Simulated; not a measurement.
SiO2 in space group P6_322 (No. 182; Si on 4f, O on 6g, O on 2c) at seven volumes, DFT-r²SCAN with PAW potentials, shape and atoms relaxed at each. One row is withheld.

```
V (Å³/atom)  P (GPa)  gap on the k-mesh (eV)
-----------  -------  ----------------------
14.263          4.07                    6.30
14.734          2.40                    6.26
15.204          1.08                    6.22
15.674          0.00                    6.19
16.144         -1.00                    6.15
16.614         -1.76                    6.10
17.085             ?                       ?
```

Q: Fit the shown pressures and predict the withheld one.

A: Third-order Birch–Murnaghan: P = (3/2)B₀(x^(7/2) − x^(5/2))[1 + (3/4)(B′ − 4)(x − 1)] with x = (V₀/V)^(2/3). Least squares on the six rows gives V₀ = 15.655 Å³/atom, B₀ = 34.39 GPa, B′ = 5.06. At V = 17.085, x = 0.9434 and P = -2.41 GPa. The run itself gave -2.66 GPa.

Q: Do the same for the gap.

A: A parabola in y = ln(V/V₀) gives E_g = 6.19 + (-1.3)y + (-2)y² eV; at y = 0.0874 that is 6.06 eV. The run gave 6.04 eV.

The workflow started from a Materials Project entry (that database holds measured and hypothetical structures alike); the Crystallography Open Database copy checked does not list it. It is not α-quartz, the stable phase at ambient conditions (space group No. 152 or 154, by handedness). Symmetry was held in the r²SCAN relaxation. At this level the phase is dynamically unstable (imaginary phonons).

Potentials: the earlier of the program's two PAW sets. The files were generated under PBE; for other functionals the program regenerates the frozen cores, and for LDA and PBEsol the local potential too.
